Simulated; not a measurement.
TiAlB in space group Cmcm (No. 63; Al on 4c, B on 4c, Ti on 4c) under volume change, PBEsol in a plane-wave PAW code, shape and atoms relaxed at each volume.

```csv
V (Å³/atom),E − E(relaxed) (meV/atom),P (GPa)
10.906,53.9,17.43
11.266,22.6,10.65
11.625,5.3,4.90
11.985,0.0,0.01
12.344,4.7,-4.10
12.704,17.9,-7.53
13.064,38.1,-10.34
```

Question: What does a third-order Birch–Murnaghan fit give for V₀, B₀ and B′?

Answer: V₀ = 11.99 Å³/atom, B₀ = 148 GPa, B′ = 4.7.

The start of the workflow was typed in or built on a structure type; neither database checked (COD, Materials Project) lists it. Its standing as an ambient phase is unchecked. The cell was relaxed with PBEsol under the symmetry of its start; its stability against distortions is not shown here. The run is not spin-polarised.

Potentials: the earlier of the program's two PAW sets. The files were generated under PBE; for other functionals the program regenerates the frozen cores, and for LDA and PBEsol the local potential too.
